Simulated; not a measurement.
A run. Input:

Input:
```yaml
crystal:
  lattice:
    - [2.7211892562, 0.0, 0.0]
    - [-1.3605946281, 2.3566190243, 0.0]
    - [0.0, 0.0, 4.3088616678]
  atoms:
    - { symbol: Tc, position: [0.0, 0.0, 0.0] }
    - { symbol: Ru, position: [0.3333333333, 0.6666666667, 0.5] }
kpoints:
  mp_grid: { grid: [17, 17, 10] }
hamiltonian:
  xc: r2scan
  pseudopotentials: { kind: paw }
scf:
  occupations: { method: gaussian, width: 0.1 }
relax:
  f_tol: 0.01
  max_steps: 60
  cell: { stress_tol: 0.015 }
output: { eigenvalues: true }
```

Output (shortened):

```
Pseudopotential: Tc, paw, valence charge 15
Pseudopotential: Ru, paw, valence charge 16
Functional definition: r2SCAN
Crystal: 2 atoms, lattice volume = 27.632 Å³
Basis set: ecut = 500 eV, 687 PW (Γ), exchange–correlation on 80×80×128 points (64 copies of the dense FFT grid, shifted against one another)
Bands: 20, of which v1, the nominal top of the filled ones, is band 16 counted from 1 (15 counted from 0)
Symmetry: 12 space group operations
Space group: P-6m2 (ITA 187), of the structure as read, at distance tolerance 3.0e-5 Å
k-points: 198 of 2890 (time reversal used)
SCF iter   1: F=—  HF=-11305.896825 eV  |F-HF|=—  |Δ(HF+E_count)|=         —  Δρ=2.89e-1  dr2=5.50e1  dr2_τ=3.19e0  ethr=3.10e-3  ⟨swp⟩=5.0  Hψ=15855  notcnv=0
preconditioner: auto → none
SCF iter   2: F=—  HF=-11301.238396 eV  |F-HF|=—  |Δ(HF+E_count)|=    4.66e0  Δρ=1.62e-1  dr2=1.30e1  dr2_τ=7.24e0  ethr=3.10e-3  ⟨swp⟩=3.0  Hψ=10137  notcnv=0  defer=65
SCF iter   3: F=—  HF=-11300.416053 eV  |F-HF|=—  |Δ(HF+E_count)|=   8.22e-1  Δρ=2.85e-2  dr2=1.93e-1  dr2_τ=2.26e-2  ethr=3.10e-3  ⟨swp⟩=2.3  Hψ=8199  notcnv=0  defer=66
SCF iter   4: F=—  HF=-11300.443711 eV  |F-HF|=—  |Δ(HF+E_count)|=   2.77e-2  Δρ=8.94e-3  dr2=1.33e-2  dr2_τ=4.35e-3  ethr=6.24e-4  ⟨swp⟩=2.0  Hψ=7847  notcnv=0  defer=64
SCF iter   5: F=—  HF=-11300.446708 eV  |F-HF|=—  |Δ(HF+E_count)|=   3.00e-3  Δρ=8.67e-3  dr2=4.77e-2  dr2_τ=6.40e-3  ethr=4.27e-5  ⟨swp⟩=2.0  Hψ=7669  notcnv=0  defer=64
SCF iter   6: F=—  HF=-11300.442692 eV  |F-HF|=—  |Δ(HF+E_count)|=   4.02e-3  Δρ=1.55e-3  dr2=5.37e-4  dr2_τ=5.00e-5  ethr=4.27e-5  ⟨swp⟩=2.3  Hψ=5306  notcnv=0  defer=64
SCF iter   7: F=—  HF=-11300.442589 eV  |F-HF|=—  |Δ(HF+E_count)|=   1.04e-4  Δρ=4.76e-4  dr2=6.38e-5  dr2_τ=9.77e-6  ethr=1.73e-6  ⟨swp⟩=2.5  Hψ=6822  notcnv=0  defer=64
SCF iter   8: F=—  HF=-11300.442578 eV  |F-HF|=—  |Δ(HF+E_count)|=   1.07e-5  Δρ=8.26e-5  dr2=2.15e-6  dr2_τ=6.77e-7  ethr=2.06e-7  ⟨swp⟩=2.1  Hψ=6334  notcnv=0  defer=64
SCF iter   9: F=-11300.442577 eV  HF=-11300.442577 eV  |F-HF|=5.91e-8  |Δ(HF+E_count)|=   4.78e-7  Δρ=1.21e-5  dr2=6.94e-8  dr2_τ=2.55e-9  ethr=3.23e-10  ⟨swp⟩=5.1  Hψ=18563  notcnv=0
SCF 1 converged in 9 iterations: F = -11300.442577 eV  dr2 = 6.94e-8
relax step   1: F+E_penalty+E_count = -11300.44257726 eV  Δ(F+E_penalty+E_count) = +0.000e0 eV  max|allowed force component| = 1.330e-17 eV/Å  Δτ_max = 0.0000 Å  P = -0.076 GPa  Ω = 27.632 Å³  (9 SCF iters, dr2 threshold 1.00e-7 eV, accepted)
Crystal: 2 atoms, lattice volume = 27.618 Å³
iter 1 solved again at ethr=7.70e-8 eV; its pass at ethr=3.10e-3 eV (dr2=2.39e-5 eV) is discarded
SCF iter   1: F=—  HF=-11300.442571 eV  |F-HF|=—  |Δ(HF+E_count)|=         —  Δρ=1.87e-4  dr2=2.40e-5  dr2_τ=2.19e-5  ethr=7.70e-8  ⟨swp⟩=1.5  Hψ=16725  notcnv=0
preconditioner: auto → none
SCF iter   2: F=—  HF=-11300.442631 eV  |F-HF|=—  |Δ(HF+E_count)|=   6.01e-5  Δρ=9.22e-4  dr2=5.71e-4  dr2_τ=5.11e-5  ethr=7.70e-8  ⟨swp⟩=2.0  Hψ=6504  notcnv=0  recentre
SCF iter   3: F=—  HF=-11300.442585 eV  |F-HF|=—  |Δ(HF+E_count)|=   4.56e-5  Δρ=2.17e-5  dr2=6.26e-8  dr2_τ=3.25e-8  ethr=7.70e-8  ⟨swp⟩=2.0  Hψ=5467  notcnv=0
SCF iter   4: F=—  HF=-11300.442585 eV  |F-HF|=—  |Δ(HF+E_count)|=   2.36e-7  Δρ=1.30e-5  dr2=1.78e-8  dr2_τ=5.03e-9  ethr=6.45e-11  ⟨swp⟩=5.8  Hψ=17956  notcnv=0
SCF iter   5: F=-11300.442585 eV  HF=-11300.442585 eV  |F-HF|=1.60e-10  |Δ(HF+E_count)|=   1.79e-8  Δρ=3.29e-6  dr2=2.17e-9  dr2_τ=1.05e-9  ethr=5.75e-11  ⟨swp⟩=2.3  Hψ=14684  notcnv=0
SCF 2 converged in 5 iterations: F = -11300.442585 eV  dr2 = 2.17e-9
relax step   2: F+E_penalty+E_count = -11300.44258497 eV  Δ(F+E_penalty+E_count) = -7.704e-6 eV  max|allowed force component| = 1.850e-17 eV/Å  Δτ_max = 0.0000 Å  P = +0.097 GPa  Ω = 27.618 Å³  energy of the carried Pulay correction = +8.564e-6 eV  (5 SCF …
Crystal: 2 atoms, lattice volume = 27.626 Å³
iter 1 solved again at ethr=2.17e-8 eV; its pass at ethr=3.10e-3 eV (dr2=6.74e-6 eV) is discarded
SCF iter   1: F=—  HF=-11300.442578 eV  |F-HF|=—  |Δ(HF+E_count)|=         —  Δρ=9.88e-5  dr2=6.78e-6  dr2_τ=6.85e-6  ethr=2.17e-8  ⟨swp⟩=1.8  Hψ=16795  notcnv=0
preconditioner: auto → none
SCF iter   2: F=—  HF=-11300.442595 eV  |F-HF|=—  |Δ(HF+E_count)|=   1.73e-5  Δρ=4.90e-4  dr2=1.62e-4  dr2_τ=1.44e-5  ethr=2.17e-8  ⟨swp⟩=2.0  Hψ=6509  notcnv=0  recentre
SCF iter   3: F=—  HF=-11300.442584 eV  |F-HF|=—  |Δ(HF+E_count)|=   1.11e-5  Δρ=1.06e-5  dr2=1.76e-8  dr2_τ=1.02e-8  ethr=2.17e-8  ⟨swp⟩=2.0  Hψ=5481  notcnv=0
SCF iter   4: F=—  HF=-11300.442583 eV  |F-HF|=—  |Δ(HF+E_count)|=   1.31e-6  Δρ=6.17e-6  dr2=4.96e-9  dr2_τ=1.26e-9  ethr=5.68e-11  ⟨swp⟩=2.1  Hψ=6975  notcnv=0
SCF iter   5: F=—  HF=-11300.442583 eV  |F-HF|=—  |Δ(HF+E_count)|=   2.46e-9  Δρ=1.38e-6  dr2=3.93e-10  dr2_τ=2.52e-10  ethr=1.60e-11  ⟨swp⟩=2.0  Hψ=6617  notcnv=0
SCF iter   6: F=—  HF=-11300.442583 eV  |F-HF|=—  |Δ(HF+E_count)|=  1.75e-10  Δρ=6.72e-7  dr2=1.28e-10  dr2_τ=3.79e-11  ethr=1.27e-12  ⟨swp⟩=3.0  Hψ=7172  notcnv=0
SCF iter   7: F=—  HF=-11300.442583 eV  |F-HF|=—  |Δ(HF+E_count)|=  2.18e-11  Δρ=2.72e-7  dr2=1.90e-11  dr2_τ=3.26e-12  ethr=1.00e-12  ⟨swp⟩=1.0  Hψ=3960  notcnv=0
SCF iter   8: F=-11300.442583 eV  HF=-11300.442583 eV  |F-HF|=1.82e-12  |Δ(HF+E_count)|=  3.64e-12  Δρ=1.84e-8  dr2=1.02e-13  dr2_τ=1.10e-14  ethr=1.00e-12  ⟨swp⟩=4.2  Hψ=16418  notcnv=0
SCF 3 converged in 8 iterations: F = -11300.442583 eV  dr2 = 1.02e-13
relax step   3: F+E_penalty+E_count = -11300.44258260 eV  Δ(F+E_penalty+E_count) = -5.336e-6 eV  max|allowed force component| = 1.793e-17 eV/Å  Δτ_max = 0.0000 Å  P =  0.000 GPa  Ω = 27.626 Å³  energy of the carried Pulay correction = +3.747e-6 eV  (8 SCF iters, accepted)
Crystal: 2 atoms, lattice volume = 27.626 Å³
iter 1 solved again at ethr=9.90e-9 eV; its pass at ethr=3.10e-3 eV (dr2=3.07e-6 eV) is discarded
SCF iter   1: F=—  HF=-11300.442577 eV  |F-HF|=—  |Δ(HF+E_count)|=         —  Δρ=1.49e-6  dr2=1.04e-10  dr2_τ=4.52e-10  ethr=9.90e-9  ⟨swp⟩=3.9  Hψ=29006  notcnv=0
preconditioner: auto → none
SCF iter   2: F=—  HF=-11300.442577 eV  |F-HF|=—  |Δ(HF+E_count)|=   1.87e-9  Δρ=1.10e-6  dr2=6.55e-10  dr2_τ=8.37e-11  ethr=1.00e-12  ⟨swp⟩=3.0  Hψ=9948  notcnv=0
SCF iter   3: F=—  HF=-11300.442577 eV  |F-HF|=—  |Δ(HF+E_count)|=  5.46e-12  Δρ=1.15e-6  dr2=7.26e-10  dr2_τ=7.49e-11  ethr=1.00e-12  ⟨swp⟩=2.1  Hψ=5167  notcnv=0
SCF iter   4: F=—  HF=-11300.442577 eV  |F-HF|=—  |Δ(HF+E_count)|=  4.55e-11  Δρ=4.43e-7  dr2=6.99e-11  dr2_τ=4.48e-12  ethr=1.00e-12  ⟨swp⟩=1.0  Hψ=3960  notcnv=0
SCF iter   5: F=—  HF=-11300.442577 eV  |F-HF|=—  |Δ(HF+E_count)|=  3.64e-12  Δρ=1.35e-7  dr2=2.86e-12  dr2_τ=7.01e-13  ethr=1.00e-12  ⟨swp⟩=1.0  Hψ=3960  notcnv=0
SCF iter   6: F=-11300.442577 eV  HF=-11300.442577 eV  |F-HF|=0.00e0  |Δ(HF+E_count)|=    0.00e0  Δρ=2.42e-8  dr2=3.85e-14  dr2_τ=3.72e-14  ethr=1.00e-12  ⟨swp⟩=4.7  Hψ=14509  notcnv=0
SCF 4 converged in 6 iterations: F = -11300.442577 eV  dr2 = 3.85e-14
relax step   4: F+E_penalty+E_count = -11300.44257725 eV  Δ(F+E_penalty+E_count) = +5.351e-6 eV  max|allowed force component| = 1.503e-17 eV/Å  Δτ_max = 0.0000 Å  P =  0.000 GPa  Ω = 27.626 Å³  stress off target by 1.17e-3 GPa  SCF on the basis re-selected at …
basis re-selected at this cell: Δ(F+E_penalty+E_count) = +5.351e-6 eV, ΔP =  0.000 GPa vs the last step
the relaxation is at rest under the 12 symmetry operations that the run kept from its start: a minimum is not shown …
SCF converged after 6 iterations
Stability not checked: this state was not tested for a lower state beside it, because too few of the mixer's solves of this state at the end of the SCF gave a …
Free energy (F): -11300.442577 eV
Harris-Foulkes:  -11300.442577 eV  (|F-HF|=0.00e0)
Internal energy: -11300.434769 eV  (E = F + TS)
E sigma→0 (E₀):  -11300.438673 eV
Entropy (-TS):   -0.007809 eV (-3.904 meV/atom)
Fermi energy:    23.081511 eV
--- Per-component energies (eV) ---
  E_band       = -125.529809
  E_kinetic    = 1138.015142
  E_local      = -2429.430362  (includes V_loc(G=0)·N_el)
  E_nonlocal   = 627.432123
  E_hartree    = 721.856404
  E_xc         = -418.966093
  E_vxc        = -599.482238  (∫ρ·V_xc dr)
  E_paw        = -6773.316443  (= ΣΔE_a)
  E_vpaw       = -347.078552  (= ΣTr[D̂ρ^β])
  E_aug_tail   = 0.000072  (compensation charges beyond the density's cutoff)
  E_vtau       = 41.301192  (kinetic-family band-sum trace: ∫τ·v_τ [+ j·A + Jᵃ·Aᵃ] dr)
  E_ewald      = -4165.471115
  E_core_change = -0.554497  (= ΣΔE_core)
  E_smearing   = -0.007809  (= −TS)
  E_closure    =  0.000000  (closes the sum)
  Σ components = -11300.442577   (vs F -11300.442577, Δ=0.00e0)
  [band-id]    e_kinetic+e_local+e_nonlocal+2·e_hartree+e_vxc+e_vpaw+e_augmentation_tail+e_vtau = -125.529813   (vs E_band -125.529809, Δ=-4.72e-6)
--- Forces (eV/Å), atoms counted from 1 ---
  atom   1  Tc     0.00000000     0.00000000     0.00000000
  atom   2  Ru     0.00000000     0.00000000     0.00000000
  max |Σ_I F_I| component: 2.54e-17 eV/Å
--- Stress (GPa, compression-positive) ---
        0.000408       0.000000       0.000000
        0.000000       0.000408       0.000000
        0.000000       0.000000      -0.001167
  P = ⅓ Tr σ = -0.0001 GPa (-0.001 kbar)
--- Band table (eV; the first three rows and the last of 198) ---
  k-point 0: bands = ["-51.9211", "-45.9403", "-21.2694", "-20.7082", "-20.7082", "-17.1462", "-16.6338", "-16.6338", "15.0279", "16.9133", "20.7622", "20.7622", "21.0732", "21.7563", "21.7563", "22.1174", "22.1174", "24.6872", "25.1470", "25.1470"]
  k-point 1: bands = ["-51.9209", "-45.9407", "-21.2598", "-20.7080", "-20.7080", "-17.1596", "-16.6341", "-16.6341", "15.1471", "16.9536", "20.7020", "20.7020", "21.0089", "21.6269", "21.6269", "22.3308", "22.3308", "24.3168", "25.1575", "25.1575"]
  k-point 2: bands = ["-51.9204", "-45.9418", "-21.2344", "-20.7075", "-20.7075", "-17.1947", "-16.6349", "-16.6349", "15.4904", "17.0616", "20.5883", "20.5883", "20.8361", "21.4000", "21.4000", "22.7594", "22.7594", "23.4059", "25.1572", "25.1572"]
  k-point 197: bands = ["-51.7972", "-45.7571", "-21.3018", "-21.1960", "-21.0824", "-17.4186", "-17.2869", "-17.0540", "18.4343", "18.4417", "19.2096", "19.2262", "20.4558", "20.8891", "22.3895", "22.5010", "24.8735", "25.3698", "31.6974", "32.4864"]
--- Relaxed structure (3 steps of the walk, 2 accepted, 1 SCFs on fresh bases) ---
  F+E_penalty+E_count = -11300.44257725 eV   max|allowed force component| = 1.503e-17 eV/Å   (the final SCF, on the basis selected at the relaxed cell)
  cell:  # Å, volume = 27.6256 Å³
    - [2.7210133444248843, 0.0, 0.0]
    - [-1.3605066722124421, 2.3564666803084067, 0.0]
    - [0.0, 0.0, 4.308438940394438]
  atoms:
    - { symbol: Tc, position: [0.0, -2.7755575615628914e-17, 0.0] }
    - { symbol: Ru, position: [0.3333333333333333, 0.6666666666666666, 0.5] }
```

Cost: very roughly 90 core-seconds on shared cores.

The first step of the workflow began from a Materials Project structure, measured or hypothetical; the Crystallography Open Database copy checked does not list it. With Tc and Ru taken as one species the cell has the higher symmetry P6_3/mmc, so it may be an ordered model of a mixed-site phase. Its standing as an ambient phase is unchecked. Symmetry was held in the r²SCAN relaxation; its stability against distortions is not shown here. No spin polarisation was allowed. Spin–orbit coupling is left out wherever it is not named.

Potentials: the later of the program's two PAW sets.

The program is a plane-wave DFT code.
